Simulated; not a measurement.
A starting guess for NbB:

```yaml
crystal:
  lattice:
    - [0.00000, 2.39747, 2.39747]
    - [2.39747, 0.00000, 2.39747]
    - [2.39747, 2.39747, 0.00000]
  atoms:
    - { symbol: B, position: [0.00000, 0.00000, 0.00000] }
    - { symbol: Nb, position: [0.50000, 0.50000, 0.50000] }
```

Q: What pressure does PBEsol (plane waves, PAW) find here?

A: -26.1 GPa.

Q: Cell and atoms are relaxed under the start's symmetry. What changes?

A: The volume shrinks by 13.0 % and the energy changes by -165 meV/atom; space group Fm-3m. Structure at the end of this first relaxation, on a coarse k-mesh:
```yaml
crystal:
  lattice:
    - [0.00000, 2.28842, 2.28842]
    - [2.28842, 0.00000, 2.28842]
    - [2.28842, 2.28842, 0.00000]
  atoms:
    - { symbol: B, position: [0.00000, 0.00000, 0.00000] }
    - { symbol: Nb, position: [0.50000, 0.50000, 0.50000] }
```

A made-up cell: these elements were put on the sites of a structure type; neither database checked (COD, Materials Project) lists it. COD files the formula under space group No. 63. Its standing as an ambient phase is unchecked. Symmetry was held in the PBEsol relaxation; its stability against distortions is not shown here. No spin polarisation was allowed.

Potentials: the earlier of the program's two PAW sets. The files were generated under PBE; for other functionals the program regenerates the frozen cores, and for LDA and PBEsol the local potential too.
